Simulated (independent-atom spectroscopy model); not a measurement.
Model calculation of the refractive index n = 1 − δ + i β from Henke atomic scattering factors, independent atoms; the tables cover 30 eV to 30 keV.

The intended calculation: DySi₂Ir₂, density 12.356 g/cm³, photon energy 1486.7 eV.

Q: This was typed. What does the program do?

```yaml
formula: DySi2Ir2
density: -12.356   # g/cm3
photon_energy: 1486.7   # eV
```

A: It refuses the input: density must be positive. The density has a minus sign. The sound input gives δ = 6.337e-04 and β = 2.357e-04.
